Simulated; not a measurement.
Geometry optimisation: input, command and trajectory.

```yaml
crystal:
  lattice:
    - [-1.8577276481, 1.8577276481, 4.5572381367]
    - [1.8577276481, -1.8577276481, 4.5572381367]
    - [1.8577276481, 1.8577276481, -4.5572381367]
  atoms:
    - { symbol: Hg, position: [0.665, 0.665, 0.0] }
    - { symbol: Hg, position: [0.335, 0.335, 0.0] }
    - { symbol: Pt, position: [0.0, 0.0, 0.0] }
basis:
  ecutwfc: 420
kpoints:
  mp_grid: { grid: [6, 6, 6] }
hamiltonian:
  xc: pbe
scf:
  occupations: { method: gaussian, width: 0.1 }
  lower_state_search: "off"
output:
  forces: true
  stress: true
  eigenvalues: true
relax:
  adjacent_minimum: "off"
  f_tol: 0.04
  max_steps: 70
  cell: { stress_tol: 0.4 }
```

```bash
dft run input.yaml --threads 1 --pin off --max-ram 2560MiB --backend cpu --events-out ev --progress --plain --runs-dir out
```

Level of theory: DFT PBE, scalar-relativistic, plane waves, PAW.

Of 7 frames 7 are shown, positions in Å and forces in eV/Å; the SCF threshold varies from step to step. Steps run on the plane waves of an earlier cell, with a Pulay correction in the pressure. The basis is chosen afresh for the last frame, the zero of the energies, and at times for earlier ones too; energy and pressure step there, also at an unchanged geometry.

```xyz
3
Lattice="-1.8577 1.8577 4.5572 1.8577 -1.8577 4.5572 1.8577 1.8577 -4.5572" Properties=species:S:1:pos:R:3:forces:R:3 pbc="T T T" step=1 free_energy_over_end_meV_per_atom=27.37 pressure_GPa=-5.15
Hg    0.0000    0.0000    6.0611    0.0000    0.0000   -0.2504
Hg    0.0000    0.0000    3.0534    0.0000    0.0000    0.2504
Pt    0.0000    0.0000    0.0000    0.0000    0.0000    0.0000
3
Lattice="-1.8042 1.8042 4.3351 1.8042 -1.8042 4.3351 1.8042 1.8042 -4.3351" Properties=species:S:1:pos:R:3:forces:R:3 pbc="T T T" step=2 free_energy_over_end_meV_per_atom=21.63 pressure_GPa=6.25
Hg    0.0000    0.0000    5.7252    0.0000    0.0000    0.4013
Hg    0.0000    0.0000    2.9450    0.0000    0.0000   -0.4013
Pt    0.0000    0.0000    0.0000    0.0000    0.0000    0.0000
3
Lattice="-1.8361 1.8361 4.4351 1.8361 -1.8361 4.4351 1.8361 1.8361 -4.4351" Properties=species:S:1:pos:R:3:forces:R:3 pbc="T T T" step=3 free_energy_over_end_meV_per_atom=2.34 pressure_GPa=-0.81
Hg    0.0000    0.0000    5.8827    0.0000    0.0000   -0.0370
Hg    0.0000    0.0000    2.9875    0.0000    0.0000    0.0370
Pt    0.0000    0.0000    0.0000    0.0000    0.0000    0.0000
3
Lattice="-1.8408 1.8408 4.3855 1.8408 -1.8408 4.3855 1.8408 1.8408 -4.3855" Properties=species:S:1:pos:R:3:forces:R:3 pbc="T T T" step=4 free_energy_over_end_meV_per_atom=0.49 pressure_GPa=0.04
Hg    0.0000    0.0000    5.8128    0.0000    0.0000    0.0600
Hg    0.0000    0.0000    2.9581    0.0000    0.0000   -0.0600
Pt    0.0000    0.0000    0.0000    0.0000    0.0000    0.0000
3
Lattice="-1.8483 1.8483 4.3450 1.8483 -1.8483 4.3450 1.8483 1.8483 -4.3450" Properties=species:S:1:pos:R:3:forces:R:3 pbc="T T T" step=5 free_energy_over_end_meV_per_atom=-0.18 pressure_GPa=0.41
Hg    0.0000    0.0000    5.7637    0.0000    0.0000    0.0536
Hg    0.0000    0.0000    2.9263    0.0000    0.0000   -0.0536
Pt    0.0000    0.0000    0.0000    0.0000    0.0000    0.0000
3
Lattice="-1.8545 1.8545 4.3368 1.8545 -1.8545 4.3368 1.8545 1.8545 -4.3368" Properties=species:S:1:pos:R:3:forces:R:3 pbc="T T T" step=6 free_energy_over_end_meV_per_atom=-0.40 pressure_GPa=0.00
Hg    0.0000    0.0000    5.7592    0.0000    0.0000   -0.0085
Hg    0.0000    0.0000    2.9144    0.0000    0.0000    0.0085
Pt    0.0000    0.0000    0.0000    0.0000    0.0000    0.0000
3
Lattice="-1.8545 1.8545 4.3368 1.8545 -1.8545 4.3368 1.8545 1.8545 -4.3368" Properties=species:S:1:pos:R:3:forces:R:3 pbc="T T T" step=7 free_energy_over_end_meV_per_atom=0.00 pressure_GPa=0.00
Hg    0.0000    0.0000    5.7592    0.0000    0.0000   -0.0082
Hg    0.0000    0.0000    2.9144    0.0000    0.0000    0.0082
Pt    0.0000    0.0000    0.0000    0.0000    0.0000    0.0000
```

The start puts this composition into another compound's structure type, which needn't suit it. At the end the space group is I4/mmm (tolerance 0.05 Å).

The run took 22 s on 1 thread of Arm Neoverse V1, on a shared host, peak memory 0.34 GiB.

The k mesh is coarse. Spin–orbit coupling is left out, which can shift energies with elements as heavy as these.